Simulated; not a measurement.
CdS:
```yaml
crystal:
  lattice:
    - [4.07342, 0.00000, 0.00000]
    - [-2.03671, 3.52769, 0.00000]
    - [0.00000, 0.00000, 6.63879]
  atoms:
    - { symbol: Cd, position: [0.66667, 0.33333, 0.00060] }
    - { symbol: Cd, position: [0.33333, 0.66667, 0.50060] }
    - { symbol: S, position: [0.66667, 0.33333, 0.62460] }
    - { symbol: S, position: [0.33333, 0.66667, 0.12460] }
```

Tensor components refer to the Cartesian frame of this cell.

**Question.** Give the high-frequency dielectric tensor and the Born effective charge tensors of the independent atoms from DFPT, LDA (plane waves, PAW).

**Answer.** 
ε∞:
```
6.41  0.00  0.00
0.00  6.41  0.00
0.00  0.00  6.57
```
Z* of atom 1 (Cd), rows: field, columns: displacement, in e:
```
2.06  0.00  0.00
0.00  2.06  0.00
0.00  0.00  2.17
```
Z* of atom 3 (S), rows: field, columns: displacement, in e:
```
-2.06   0.00   0.00
 0.00  -2.06   0.00
 0.00   0.00  -2.17
```

Space group P6_3mc (wurtzite). Symmetry was held in the LDA relaxation; phonons on a q-mesh show no instability. Spin–orbit coupling is left out wherever it is not named.

Potentials: the later of the program's two PAW sets.
